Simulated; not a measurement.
The relaxed structure here is a generated cell of NbP: the first start was made by placing the elements on the sites of a structure type, and the end was not matched to a known phase here, so it may be hypothetical.

A relaxed structure of NbP. Space group Pm-3m (No. 221), CsCl type. Method: PBE (plane waves to 420 eV, PAW, scalar-relativistic).

```cif
data_NbP
_chemical_formula_sum 'P1 Nb1'
_space_group_name_H-M_alt 'P 1'
_space_group_IT_number 1
_cell_length_a 3.10990
_cell_length_b 3.10990
_cell_length_c 3.10990
_cell_angle_alpha 90.000
_cell_angle_beta 90.000
_cell_angle_gamma 90.000
loop_
_space_group_symop_operation_xyz
  'x, y, z'
loop_
_atom_site_label
_atom_site_type_symbol
_atom_site_fract_x
_atom_site_fract_y
_atom_site_fract_z
_atom_site_occupancy
P1 P 0.50000 0.50000 0.50000 1
Nb1 Nb 0.00000 0.00000 0.00000 1
```

| Item | Result |
|---|---|
| Volume per atom | 15.04 Å³ |
| Band gap | zero (metallic) |
| Density of states at the Fermi level | about 0.45 states/eV/atom (0.05 eV Fermi–Dirac broadening, 15×15×15 k-mesh) |
| Shortest distances | Nb–P 2.69 Å; P–P 3.11 Å; Nb–Nb 3.11 Å |
| k-mesh | 15×15×15 |

Band energies at high-symmetry points (eV from the Fermi level; labels of this space group; no spin-orbit coupling), from −5 eV up to 1.6 eV:

```tsv
point	energies
Γ	-3.23 -3.23 0.11 0.11 0.11
X	-2.40 -2.40 -2.04
M	-4.49 -4.49 -2.67 -0.17 -0.17
R	–
```

No spin polarisation in the result.

The run could not lose the symmetry of its start: the end is stationary, and may be a saddle point rather than a minimum.

All atoms sit on sites fixed by symmetry, so only the cell could relax.
